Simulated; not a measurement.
Ta2H2NO2:
```
CELL_PARAMETERS angstrom
      2.92753     0.00000     0.00000
     -1.46376     2.53531     0.00000
      0.00000     0.00000    42.00000
ATOMIC_POSITIONS crystal
  H  0.33333 0.66667 0.40800
  O  0.33333 0.66667 0.43148
  Ta 0.66667 0.33333 0.46602
  N  0.00000 0.00000 0.50000
  Ta 0.33333 0.66667 0.53398
  O  0.66667 0.33333 0.56852
  H  0.66667 0.33333 0.59200
```
Free-standing layer in the xy plane with vacuum along z and no interaction between images.

Relaxed with PBE. Special points in fractions of this cell's reciprocal vectors: Γ (0.000, 0.000, 0.000); M (0.500, 0.000, 0.000); K (0.333, 0.333, 0.000).

### Question
List the band energies nearest the Fermi level at these points for DFT-PBE with spin–orbit coupling with PAW potentials.

### Answer
In eV from the Fermi level; about four levels below and three above (degenerate sets whole), none deeper than 8.9 eV; … stands for higher levels left out; points with the same levels are listed once.

```tsv
k	below	above
Γ	-0.18 -0.18 -0.11 -0.11	0.04 0.04 0.91 0.91
M	-4.11 -4.11 -1.52 -1.52	…
K	-6.15 -6.15 -0.29 -0.29	0.17 0.17 0.39 0.39
```

Space group P-3m1 (M2XT2 MXene (fcc sites)-type). The layer was typed in or built on a layer type; whether it exists free-standing was not checked. The cell was relaxed with PBE under the symmetry of its start; its stability against distortions is not shown here. The workflow began spin-polarised and lost its moments.

Potentials: the later of the program's two PAW sets.
